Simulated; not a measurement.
The relaxed structure here is a generated cell of Te: the first start was made by placing the elements on the sites of a structure type, and the end was not matched to a known phase here, so it may be hypothetical. Known forms of Te include space group No. 152.

A relaxed structure of Te. Space group Ia-3d (No. 230). All values below come from PBE (plane waves to 420 eV, PAW, scalar-relativistic).

```xyz
8
Lattice="-4.2566 4.2566 4.2566 4.2566 -4.2566 4.2566 4.2566 4.2566 -4.2566" Properties=species:S:1:pos:R:3 pbc="T T T"
Te     1.0642     1.0642     1.0642
Te    -1.0642     3.1925     1.0642
Te     3.1925     1.0642    -1.0642
Te     1.0642    -1.0642     3.1925
Te     3.1925     3.1925     3.1925
Te     1.0642     5.3208    -1.0642
Te     5.3208    -1.0642     1.0642
Te    -1.0642     1.0642     5.3208
```

```yaml
volume_per_atom: 38.56 Å³
band_gap: zero (metallic)
Density of states at the Fermi level: about 0.98 states/eV/atom (0.05 eV Fermi–Dirac broadening, 8×8×8 k-mesh)
shortest_distances: Te–Te 3.01 Å
k-mesh: 8×8×8
```

Band energies at high-symmetry points (eV from the Fermi level; labels of this space group; no spin-orbit coupling), from −5 eV up to 1.1 eV:

```json
[
 {"point": "Γ", "energies": "-4.90 -4.90 -3.97 -3.97 -3.80 -3.80 -3.80 -2.28 -2.03 -2.03 -2.03 -1.28 -1.28 -1.28 -0.10 -0.10 -0.10 0.82"},
 {"point": "H", "energies": "-4.39 -4.39 -4.39 -4.39 -4.39 -4.39 -2.02 -2.02 -1.41 -1.41 -1.41 -1.41 -1.41 -1.41 -0.50 -0.50 -0.50 -0.50 -0.50 -0.50"},
 {"point": "N", "energies": "-4.63 -4.63 -4.22 -4.22 -3.39 -3.39 -3.17 -3.17 -2.16 -2.16 -1.92 -1.92 -1.47 -1.47 0.20 0.20 0.35 0.35"},
 {"point": "P", "energies": "-4.24 -4.24 -4.24 -4.24 -3.62 -3.62 -3.62 -3.62 -2.01 -2.01 -2.01 -2.01 -0.60 -0.60 -0.60 -0.60 0.95 0.95 0.95 0.95"}
]
```

No spin polarisation in the result.

The run could not lose the symmetry of its start: the end is stationary, and may be a saddle point rather than a minimum.
